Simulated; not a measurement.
With the unnamed program at the r²SCAN level (PAW), VO$_{2}$ in the rutile structure (P4_2/mnm) relaxes to a = 4.540 Å, c = 2.830 Å. V has 6 nearest neighbours from 1.91 Å (octahedral). Against the elements it lies at -2.60 eV/atom, with no fitted shifts.

Electronic character: metallic (no gap). The magnetic state found is ferromagnetic. The net moment is 0.33 μB per atom.

The bulk modulus is 236 GPa. Bader charges are V +2.20, O -1.10 e.

This is a known high-temperature phase of the composition, computed here at zero pressure and temperature. The cell was relaxed with r²SCAN under the symmetry of its start; its stability against distortions is not shown here. Spin order of the final state: ferromagnetic, chosen from 5 collinear starts compared on coarse meshes (ties went to the first, and starts can fall back to one state), not a proven ground state. Other orbital occupations within this spin state were not tried. No Hubbard U is applied. The compound may be a true metal, but semilocal functionals without U, or a wrong spin order, can also close a gap. The references are the lowest solids computed at this level, not always the standard phases (solids in place of the gases).

Potentials: the later of the program's two PAW sets.
